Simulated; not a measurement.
# Fields on a plane of hypothetical La (diamond)

```
La
1.0
    0.00000     3.28162     3.28162
    3.28162     0.00000     3.28162
    3.28162     3.28162     0.00000
La
2
Direct
  0.75000   0.75000   0.75000
  0.50000   0.50000   0.50000
```

The slice is a {100} plane (indices of the conventional cell) through the point (0.750, 0.750, 0.750) (fractional), spanned by u = [100] and v = [0 1 -1] in vectors of this cell: u (4.64 Å) and v (4.64 Å, at 90° to u). It covers one period; positions are fractions (u, v).

Atoms on it: La at (0.00, 0.00).

Level of theory: PBEsol (plane waves to 420 eV, PAW, scalar-relativistic). k mesh 12×12×12. Inside the PAW spheres the values are not all-electron values, and peaks at nuclei hang on which shells count as valence. La is run without spin polarisation. La was placed on the diamond prototype; in this space group it isn't among the measured cells at hand, so it is a hypothetical phase, unless it forms under other conditions; the measured ambient cells at hand have space group No. 194 or 225. La was relaxed with its symmetry unable to fall. The nearest La–La distance, 2.84 Å, is below 0.75 of the covalent radii's sum; the method is unchecked at such short contacts.

```tsv
v \ u	0.00	0.10	0.20	0.30	0.40	0.50	0.60	0.70	0.80	0.90
0.90	0.2	0.2	-0.1	-0.7	-1.0	-1.0	-1.0	-0.7	-0.1	0.2
0.80	0.0	-0.1	-0.5	-0.9	-1.1	-1.1	-1.1	-0.9	-0.5	-0.1
0.70	-0.6	-0.7	-0.9	-1.1	-1.2	-1.3	-1.2	-1.1	-0.9	-0.7
0.60	-0.9	-1.0	-1.1	-1.2	-1.3	-1.4	-1.3	-1.2	-1.1	-1.0
0.50	-0.9	-1.0	-1.1	-1.3	-1.4	-1.4	-1.4	-1.3	-1.1	-1.0
0.40	-0.9	-1.0	-1.1	-1.2	-1.3	-1.4	-1.3	-1.2	-1.1	-1.0
0.30	-0.6	-0.7	-0.9	-1.1	-1.2	-1.3	-1.2	-1.1	-0.9	-0.7
0.20	0.0	-0.1	-0.5	-0.9	-1.1	-1.1	-1.1	-0.9	-0.5	-0.1
0.10	0.2	0.2	-0.1	-0.7	-1.0	-1.0	-1.0	-0.7	-0.1	0.2
0.00	0.1	0.2	0.0	-0.6	-0.9	-0.9	-0.9	-0.6	0.0	0.2
```

Values: log₁₀ of the valence density in e/Å³. The scale is logarithmic, as a density can span decades between atoms and voids.

```
|xxxx6699995511000011111100001155999966xx|
|xx66999988441100001111110000114488999966|
|9999999977331100000000000000113377999999|
|9999887744221100000000000000112244778899|
|5555443322111111111111111111111122334455|
|1111111111111122111111111122111111111111|
|0000000000112222221111112222221100000000|
|0000000000111122221111112222111100000000|
|1111110000111111111111111111111100001111|
|1111110000111111111111111111111100001111|
|1111110000111111111111111111111100001111|
|0000000000111122221111112222111100000000|
|0000000000112222221111112222221100000000|
|1111111111111122111111111122111111111111|
|5555443322111111111111111111111122334455|
|9999887744221100000000000000112244778899|
|9999999977331100000000000000113377999999|
|xx66999988441100001111110000114488999966|
|xxxx6699995511000011111100001155999966xx|
|xxxxxx999955110000111111000011559999xxxx|
```
Scale: ten equal steps from 0.15 (start of '0') to 0.83 (end of '9'), in the order '0123456789'. Values: electron localisation function (ELF). The map has 20 points along u (two characters each, u = 0 at the left) and 20 along v (v = 0 in the bottom row). Points within 0.5 Å of a nucleus are blanked (x), as the pseudised field means little there.
